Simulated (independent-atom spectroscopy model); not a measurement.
## X-ray reflectivity of ZnO / Si

Simulated: specular X-ray reflectivity by Parratt recursion with Névot-Croce roughness and Henke factors; no beam divergence or background; θ is the grazing angle of incidence, not 2θ. Photon energy 6930.3 eV; layers from the top.

```tsv
layer	density (g/cm³)	thickness (nm)	roughness of its top (nm)
ZnO	4.88	1.95	0.65
Si	2.33	substrate	0.57
```

| θ (°) | log₁₀ R |
| --- | --- |
| 0.1 | -0.01 |
| 0.15 | -0.02 |
| 0.2 | -0.03 |
| 0.25 | -0.08 |
| 0.3 | -0.82 |
| 0.35 | -1.19 |
| 0.4 | -1.44 |
| 0.45 | -1.64 |
| 0.5 | -1.81 |
| 0.55 | -1.95 |
| 0.6 | -2.09 |
| 0.65 | -2.21 |
| 0.7 | -2.32 |
| 0.75 | -2.43 |
| 0.8 | -2.53 |
| 0.85 | -2.63 |
| 0.9 | -2.73 |
| 0.95 | -2.83 |
| 1 | -2.92 |
| 1.05 | -3.02 |
| 1.1 | -3.11 |
| 1.15 | -3.21 |
| 1.2 | -3.31 |
| 1.25 | -3.40 |
| 1.3 | -3.50 |
| 1.35 | -3.60 |
| 1.4 | -3.70 |
| 1.45 | -3.81 |
| 1.5 | -3.91 |
| 1.55 | -4.02 |
| 1.6 | -4.13 |
| 1.65 | -4.24 |
| 1.7 | -4.36 |
| 1.75 | -4.48 |
| 1.8 | -4.60 |
| 1.85 | -4.73 |
| 1.9 | -4.86 |
| 1.95 | -4.99 |
| 2 | -5.13 |
| 2.05 | -5.28 |
| 2.1 | -5.43 |
| 2.15 | -5.59 |
| 2.2 | -5.76 |
| 2.25 | -5.94 |
| 2.3 | -6.13 |
| 2.35 | -6.34 |
| 2.4 | -6.56 |
| 2.45 | -6.80 |
| 2.5 | -7.07 |
| 2.55 | -7.37 |
| 2.6 | -7.69 |
| 2.65 | -7.93 |
| 2.7 | -8.00 |
| 2.75 | -7.92 |
| 2.8 | -7.80 |
| 2.85 | -7.71 |
| 2.9 | -7.64 |
| 2.95 | -7.60 |
| 3 | -7.58 |
| 3.05 | -7.58 |

The reflectivity stays below one half from 0.3° on. Away from its ends the grid shows 1 minimum deeper than 0.02 in log₁₀ R, and log₁₀ R is -7.6 at 3.05°.
